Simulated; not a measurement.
Q: Pb (hcp (Mg type), space group No. 194) is relaxed with the unnamed program at the LDA level (PAW). What lattice parameters of the conventional cell result?

A: a = 3.404 Å, c = 5.798 Å.

Space group P6_3/mmc (hcp (Mg type)). The first step of the workflow began from a Materials Project structure, measured or hypothetical; the Crystallography Open Database files this formula in space group No. 194, but the cells were not matched. It is not the phase usual at ambient conditions (space group No. 225). The LDA relaxation kept the symmetry of its start; of distortions, only those at the zone centre were tested. Axis ratios of metals converge slowly with the k-mesh, so a and c are less sure than the volume. Spin–orbit coupling is left out wherever it is not named.

Potentials: the later of the program's two PAW sets.
